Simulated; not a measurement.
Data:

AlCo:
```
AlCo
1.0
    2.82410     0.00000     0.00000
    0.00000     2.82410     0.00000
    0.00000     0.00000     2.82410
Al Co
1 1
Direct
  0.50000   0.50000   0.50000
  0.00000   0.00000   0.00000
```
The run is spin-polarised, in the one order tried: ferromagnetic.

This is the r²SCAN-relaxed structure.

All from DFT-r²SCAN with PAW potentials, unless another level is named. Estimate the Bader charges.

Al +2.06, Co -2.06 e.

Space group Pm-3m (CsCl type). The cell was relaxed with r²SCAN under the symmetry of its start. Spin order of the final state: ferromagnetic, the only order run, not a proven ground state. The cell computed holds one magnetic atom, so no antiferromagnetic order was within reach. Other orbital occupations within this spin state were not tried. For itinerant 3d metals, meta-GGAs of the SCAN family and hybrids are commonly reported to give too large moments.

Potentials: the later of the program's two PAW sets.
